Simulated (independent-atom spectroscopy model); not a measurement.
## X-ray reflectivity of Au / Si

Model calculation of the specular X-ray reflectivity by Parratt recursion with Névot-Croce roughness and Henke factors; no beam divergence or background; θ is the grazing angle of incidence, not 2θ. Photon energy 6930.3 eV; layers from the top.

```csv
layer,density (g/cm³),thickness (nm),roughness of its top (nm)
Au,18.77,4.3,0.21
Si,2.33,substrate,0.45
```

(θ (°), log₁₀ R): (0.100, -0.02), (0.150, -0.03), (0.200, -0.04), (0.250, -0.06), (0.300, -0.11), (0.350, -0.15), (0.400, -0.20), (0.450, -0.25), (0.500, -0.31), (0.550, -0.38), (0.600, -0.45), (0.650, -0.53), (0.700, -0.63), (0.750, -0.73), (0.800, -0.85), (0.850, -0.97), (0.900, -1.11), (0.950, -1.27), (1.000, -1.44), (1.050, -1.63), (1.100, -1.84), (1.150, -2.08), (1.200, -2.37), (1.250, -2.69), (1.300, -3.05), (1.350, -3.30), (1.400, -3.24), (1.450, -3.06), (1.500, -2.90), (1.550, -2.79), (1.600, -2.72), (1.650, -2.67), (1.700, -2.66), (1.750, -2.66), (1.800, -2.68), (1.850, -2.72), (1.900, -2.77), (1.950, -2.84), (2.000, -2.92), (2.050, -3.01), (2.100, -3.12), (2.150, -3.25), (2.200, -3.39), (2.250, -3.54), (2.300, -3.70), (2.350, -3.87), (2.400, -4.01), (2.450, -4.11), (2.500, -4.13), (2.550, -4.10)

The reflectivity stays below one half from 0.5° on. Away from its ends the grid shows 2 minima deeper than 0.02 in log₁₀ R, and log₁₀ R is -4.1 at 2.55°.
